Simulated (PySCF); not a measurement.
## CH6ClFSi3 (SMILES F[Si@]1(Cl)C[SiH2][SiH2]1): values from several kinds of calculation

```csv
quantity,value,level,conditions
dipole moment,2.17 D,"CAM-B3LYP/def2-TZVP, PySCF",[1]
dipole moment,1.97 D,"PBE/def2-TZVP, PySCF",[1]
highest occupied level,-8.80 eV,"CAM-B3LYP/def2-TZVP, PySCF",[1]
highest occupied level,-6.53 eV,"PBE/def2-TZVP, PySCF",[1]
mean static polarisability,103 bohr³,"CAM-B3LYP/def2-TZVP, PySCF",[1]
mean static polarisability,109 bohr³,"PBE/def2-TZVP, PySCF",[1]
orbital gap,8.81 eV,"CAM-B3LYP/def2-TZVP, PySCF",[1]
orbital gap,4.54 eV,"PBE/def2-TZVP, PySCF",[1]
```

[1] gas phase, geometry r2SCAN-D4/def2-SVP.

Levels differ between rows, so values are not all on one footing.
